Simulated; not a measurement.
SiCO4 (I-4), relaxed and computed with several functionals (plane waves, PAW).

```tsv
functional	a (Å)	c (Å)	V (Å³/atom)	gap (eV)	ΔH_f (eV/atom)	B₀ by P(V) fit (GPa)	electron conductivity mass (mₑ)
r²SCAN	4.357	6.552	10.36	7.90	-1.93	70.4	0.54
PBE	4.429	6.599	10.79	6.89	-1.78	65.2	0.56
PBEsol	4.379	6.550	10.47	6.96	-1.87	63.9	0.56
```

Typed or built starts, not in the databases checked: SiCO4, I-4 (Si on 2a, C on 2c, O on 8g). All cells were relaxed under the symmetry of their starts (and spin orders); stability against distortions was not tested throughout.

Potentials: the later of the program's two PAW sets.

The program is a plane-wave DFT code.

Formation energies count from the lowest solids of the elements computed at the same level, not from gases.
